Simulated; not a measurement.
MnP:
```
CELL_PARAMETERS angstrom
      5.13989     0.00000     0.00000
      0.00000     3.07527     0.00000
      0.00000     0.00000     5.79374
ATOMIC_POSITIONS crystal
  Mn 0.00525 0.25000 0.69562
  Mn 0.99475 0.75000 0.30438
  Mn 0.49475 0.75000 0.19562
  Mn 0.50525 0.25000 0.80438
  P  0.18554 0.25000 0.06747
  P  0.81446 0.75000 0.93253
  P  0.31446 0.75000 0.56747
  P  0.68554 0.25000 0.43253
```
The run started spin-polarised and ended ferromagnetic.

Relaxed with PBEsol. Special points in fractions of this cell's reciprocal vectors: Γ (0.000, 0.000, 0.000); X (0.500, 0.000, 0.000); S (0.500, 0.500, 0.000); Y (0.000, 0.500, 0.000); Z (0.000, 0.000, 0.500); U (0.500, 0.000, 0.500); R (0.500, 0.500, 0.500); T (0.000, 0.500, 0.500).

Q: List the band energies nearest the Fermi level at these points for PBEsol (plane waves, PAW).

A: In eV from the Fermi level; about four levels below and three above (degenerate sets whole), none deeper than 8.9 eV; points with the same levels are listed once.

```tsv
k	below	above
Γ ↑	-0.78 -0.65 -0.36 -0.22	0.48 1.78 1.82
X ↑	-0.54 -0.54 -0.47 -0.47	1.15 1.15 1.79 1.79
S ↑	-0.25 -0.25 -0.25 -0.25	1.58 1.58 1.58 1.58
Y ↑	-0.36 -0.36 -0.13 -0.13	1.11 1.11 2.30 2.30
Z ↑	-1.01 -1.01 -0.63 -0.63	1.13 1.13 1.71 1.71
U ↑	-0.97 -0.97 -0.47 -0.47	1.29 1.29 2.47 2.47
R ↑	-0.21 -0.21 -0.21 -0.21	2.45 2.45 2.45 2.45
T ↑	-0.27 -0.27 -0.23 -0.23	1.16 1.16 2.22 2.22
Γ ↓	-0.57 -0.51 -0.49 -0.38	0.02 0.23 0.45
X ↓	-0.87 -0.87 -0.25 -0.25	0.67 0.67 0.68 0.68
S ↓	-1.44 -1.44 -1.44 -1.44	0.58 0.58 0.58 0.58
Y ↓	-1.64 -1.64 -1.50 -1.50	0.12 0.12 0.17 0.17
Z ↓	-0.88 -0.88 -0.79 -0.79	0.31 0.31 0.66 0.66
U ↓	-0.99 -0.99 -0.33 -0.33	0.14 0.14 0.74 0.74
R ↓	-1.20 -1.20 -1.20 -1.20	0.28 0.28 0.28 0.28
T ↓	-0.67 -0.67 -0.34 -0.34	0.50 0.50 1.17 1.17
```

Space group Pnma. The workflow started from a Materials Project entry (that database holds measured and hypothetical structures alike); the Crystallography Open Database files this formula in space group No. 62, but the cells were not matched. Whether it is the stable phase at ambient conditions was not checked. The cell was relaxed with PBEsol under the symmetry of its start; whether a distortion lowers the energy is not shown. Magnetic state: ferromagnetic, chosen from 5 collinear starts compared on coarse meshes (ties went to the first, and starts can fall back to one state), not a proven ground state. Point labels follow the axes of the cell as given.

Potentials: the later of the program's two PAW sets.
